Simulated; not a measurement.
Here is the system:

TaCuN₂:
```cif
data_CuN2Ta
_chemical_formula_sum 'Ta1 Cu1 N2'
_space_group_name_H-M_alt 'P 1'
_space_group_IT_number 1
_cell_length_a 6.05501
_cell_length_b 6.05501
_cell_length_c 6.05501
_cell_angle_alpha 29.877
_cell_angle_beta 29.877
_cell_angle_gamma 29.877
loop_
_space_group_symop_operation_xyz
  'x, y, z'
loop_
_atom_site_label
_atom_site_type_symbol
_atom_site_fract_x
_atom_site_fract_y
_atom_site_fract_z
_atom_site_occupancy
Ta1 Ta 0.50000 0.50000 0.50000 1
Cu1 Cu 0.00000 0.00000 0.00000 1
N1 N 0.10557 0.10557 0.10557 1
N2 N 0.89443 0.89443 0.89443 1
```

This is the PBEsol-relaxed structure.

Question: All from PBEsol in a plane-wave PAW code, unless another level is named. Estimate the gap with spin–orbit coupling.

Answer: 0.31 eV.

Question: Next, the band gap?

Answer: 0.37 eV (indirect).

Question: And the hole effective mass with spin–orbit coupling?

Answer: 0.24, 0.24, 0.56 mₑ (principal values).

Question: What about the formation energy from the elements (no fitted shifts)?

Answer: -0.61 eV/atom.

Question: And the HSE06 gap on the PBEsol cell?

Answer: 1.46 eV.

Space group R-3m. The workflow started from a Materials Project entry (that database holds measured and hypothetical structures alike); the Crystallography Open Database files this formula in space group No. 166, but the cells were not matched. Its standing as an ambient phase is unchecked. Symmetry was held in the PBEsol relaxation; whether a distortion lowers the energy is not shown. No spin polarisation was allowed. The references are the lowest solids computed at this level, not always the standard phases (solids in place of the gases). Spin–orbit coupling is left out wherever it is not named.

Potentials: the later of the program's two PAW sets.
